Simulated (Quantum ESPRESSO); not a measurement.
## Band energies of GeSi

```
CELL_PARAMETERS angstrom
      3.90238     0.00000     0.00000
     -1.95119     3.37956     0.00000
      0.00000     0.00000     6.43407
ATOMIC_POSITIONS crystal
  Si 0.66667 0.33333 0.87470
  Si 0.33333 0.66667 0.37470
  Ge 0.66667 0.33333 0.50030
  Ge 0.33333 0.66667 0.00030
```

PBE (pw.x of Quantum ESPRESSO, ONCV potentials, scalar-relativistic); path ΓMKΓALHA,LM,KH; energies in eV from the valence-band maximum.

```
k (1/Å)  point  band 14  band 15  band 16  band 17  band 18  band 19  band 20  band 21
-------  -----  -------  -------  -------  -------  -------  -------  -------  -------
0.00         Γ    -1.59    -1.59    -0.29     0.00     0.00     0.45     1.54     2.06
0.23              -2.94    -1.94    -1.53    -0.60    -0.33     1.24     2.08     2.48
0.58              -4.88    -4.55    -2.81    -1.93    -1.17     0.77     2.33     3.29
0.81              -6.09    -4.81    -3.13    -2.82    -1.48     0.48     2.07     3.33
0.93         M    -6.39    -4.73    -3.17    -2.99    -1.52     0.44     2.03     3.30
1.20              -6.47    -4.77    -3.95    -3.10    -2.63     1.74     2.27     3.71
1.47         K    -7.09    -5.20    -3.62    -3.62    -3.36     1.09     4.82     4.82
1.79              -5.51    -4.55    -4.45    -2.61    -2.45     1.78     3.47     3.73
2.00              -4.57    -4.05    -3.43    -1.65    -1.56     2.20     2.62     2.97
2.33              -2.78    -1.95    -1.36    -0.54    -0.32     1.36     2.00     2.13
2.54         Γ    -1.59    -1.59    -0.29     0.00     0.00     0.45     1.54     2.06
2.66              -1.55    -1.55    -1.00    -0.10    -0.10     0.50     2.15     2.16
2.91              -3.38    -1.23    -1.23    -0.67    -0.67     0.91     1.66     2.73
3.03         A    -4.54    -0.97    -0.97    -0.97    -0.97     1.25     1.25     3.11
3.23              -4.59    -1.96    -1.96    -1.24    -1.24     1.95     1.95     3.14
3.44              -5.11    -2.89    -2.89    -1.78    -1.78     1.57     1.57     3.74
3.75              -6.94    -2.74    -2.74    -2.39    -2.39     0.85     0.85     2.29
3.96         L    -7.59    -2.58    -2.58    -2.51    -2.51     0.71     0.71     1.86
4.28              -7.64    -4.02    -4.02    -2.19    -2.19     1.37     1.37     3.63
4.49         H    -7.77    -4.49    -4.49    -2.09    -2.09     1.42     1.42     3.83
4.76              -7.13    -3.93    -3.93    -2.35    -2.35     1.69     1.69     4.18
5.03              -5.70    -2.84    -2.84    -2.70    -2.70     2.45     2.45     3.26
5.21              -4.87    -2.68    -2.68    -1.85    -1.85     2.60     2.60     2.79
5.48              -4.54    -1.23    -1.23    -1.03    -1.03     1.49     1.49     3.06
5.57         A    -4.54    -0.97    -0.97    -0.97    -0.97     1.25     1.25     3.11
5.57         L    -7.59    -2.58    -2.58    -2.51    -2.51     0.71     0.71     1.86
5.86              -6.72    -4.24    -3.06    -2.57    -1.76     0.56     1.19     2.84
6.06         M    -6.39    -4.73    -3.17    -2.99    -1.52     0.44     2.03     3.30
6.06         K    -7.09    -5.20    -3.62    -3.62    -3.36     1.09     4.82     4.82
6.25              -7.34    -5.08    -3.65    -3.15    -3.15     1.64     3.26     3.26
6.54         H    -7.77    -4.49    -4.49    -2.09    -2.09     1.42     1.42     3.83
```

The PBE gap is 0.44 eV and nearly direct: the edges lie at Γ and M, the smallest direct gap within 0.02 eV of it. Another conduction extremum on the path lies within 0.02 eV, too close to call.

Spin-orbit splittings are left out.

Geometry relaxed with PBEsol.

The structure is a Materials Project entry; no match was found in the copy of COD used, and its stability was not checked.
